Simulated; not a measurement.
A starting guess for I:

```
CELL_PARAMETERS angstrom
      3.55953    -2.32998     0.00000
      3.55953     2.32998     0.00000
      0.00000     0.00000     9.79560
ATOMIC_POSITIONS crystal
  I  0.84515 0.15485 0.11750
  I  0.15485 0.84515 0.88250
  I  0.34515 0.65485 0.38250
  I  0.65485 0.34515 0.61750
```

Q: What pressure and largest force component does plane-wave PAW PBEsol find here?

A: -0.1 GPa and 0.45 eV/Å.

Q: Cell and atoms are relaxed under the start's symmetry. What changes?

A: The volume shrinks by 2.3 % and the energy changes by -28 meV/atom; space group Cmce. Structure at the end of this first relaxation, on a coarse k-mesh:
```
CELL_PARAMETERS angstrom
      3.74851    -2.19872     0.00000
      3.74851     2.19872     0.00000
      0.00000     0.00000     9.63263
ATOMIC_POSITIONS crystal
  I  0.82757 0.17243 0.12277
  I  0.17243 0.82757 0.87723
  I  0.32757 0.67243 0.37723
  I  0.67243 0.32757 0.62277
```

The PBEsol relaxation kept the symmetry of its start. A crystal of weakly bound units computed without a dispersion correction: the cell and the soft elastic constants depend strongly on that. Scalar-relativistic: spin–orbit coupling is off unless named, which matters more the heavier the elements.

Potentials: the later of the program's two PAW sets.
